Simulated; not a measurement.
A starting guess for SiS2:

```xyz
6
Lattice="5.3135 0.0000 0.0000 0.0000 5.3135 0.0000 0.0000 0.0000 3.4219" Properties=species:S:1:pos:R:3 pbc="T T T"
Si     0.0000     0.0000     0.0000
Si     2.6568     2.6568     1.7110
S      1.6204     1.6204     0.0000
S      4.2772     1.0363     1.7110
S      1.0363     4.2772     1.7110
S      3.6931     3.6931     0.0000
```

Question: What pressure and largest force component does PBEsol in a plane-wave PAW code find here?

Answer: 4.1 GPa and 0.17 eV/Å.

Question: Cell and atoms are relaxed under the start's symmetry. What changes?

Answer: The volume grows by 6.4 % and the energy changes by -23 meV/atom; space group P4_2/mnm. Structure at the end of this first relaxation, on a coarse k-mesh:
```xyz
6
Lattice="5.5534 0.0000 0.0000 0.0000 5.5534 0.0000 0.0000 0.0000 3.3320" Properties=species:S:1:pos:R:3 pbc="T T T"
Si     0.0000     0.0000     0.0000
Si     2.7767     2.7767     1.6660
S      1.7231     1.7231     0.0000
S      4.4998     1.0536     1.6660
S      1.0536     4.4998     1.6660
S      3.8303     3.8303     0.0000
```

A made-up cell: these elements were put on the sites of a structure type; neither database checked (COD, Materials Project) lists it. COD files the formula under space group No. 72, 122, so this cell is another polymorph or a model. Whether it is the stable phase at ambient conditions was not checked. The cell was relaxed with PBEsol under the symmetry of its start; its stability against distortions is not shown here.

Potentials: the later of the program's two PAW sets.
